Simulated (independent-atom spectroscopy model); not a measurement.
**MgZr₂: X-ray fluorescence**

Material: MgZr₂, density 4.877 g/cm³ (from a DFT-relaxed cell). Calculated with the Sherman equation for a thick sample under monochromatic light: primary fluorescence only, ideal detector. Only a fixed set of main lines is modelled (Kα, Kβ; from Sc Lℓ, Lη, Lα, Lβ1-4,6,15, Lγ1-3; from Gd Mα and Mβ, which are rough), and Siegbahn partners within 80 eV are merged at their weighted mean. Lines under 1 keV or 0.3 % are left out.

Conditions: 40 keV photons, incidence 45°, take-off 45° from the surface.

```tsv
energy (keV)	assignment	relative intensity	depth (μm)
15.691	Zr Kα2	51.7	48
15.775	Zr Kα1	100.0	49
17.662	Zr Kβ1,3	30.1	59
17.969	Zr Kβ2	4.4	61
```

The depth is the 1/e sampling depth of each line in this geometry.

No peak is listed for Mg: its lines are not excited, lie outside the range or fall under the cut.
